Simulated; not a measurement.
With DFT-r²SCAN with PAW potentials, K2PtCl4 in the tetragonal phase (P4/mmm; K on 2e, Pt on 1a, Cl on 4j) relaxes to a = 7.033 Å, c = 4.128 Å. Pt has 4 nearest neighbours from 2.32 Å (square planar). Its formation energy from the elements is -1.52 eV/atom, with no fitted shifts.

The Kohn–Sham gap is 2.17 eV (smallest direct gap 2.19 eV). The valence maximum lies at X and the conduction minimum at M. The screened hybrid HSE06 puts the gap at 3.37 eV. Gap from r²SCAN with spin–orbit coupling: 1.92 eV. Electrons at the band edge weigh 0.64, 0.64, 5.6 mₑ (principal values). The hole mass is 3.2, 5.2, 13 mₑ (principal values).

An equation-of-state fit gives a bulk modulus of 15.1 GPa. Bader charges are K +0.87, Pt +0.56, Cl -0.58 e.

The first step of the workflow began from a Materials Project structure, measured or hypothetical; the Crystallography Open Database files this formula in space group No. 123, but the cells were not matched. Whether it is the stable phase at ambient conditions was not checked. The cell was relaxed with r²SCAN under the symmetry of its start; its stability against distortions is not shown here. The run is not spin-polarised. The references are the lowest solids computed at this level, not always the standard phases (solids in place of the gases). Scalar-relativistic: spin–orbit coupling is off unless named, which matters more the heavier the elements.

Potentials: the later of the program's two PAW sets.
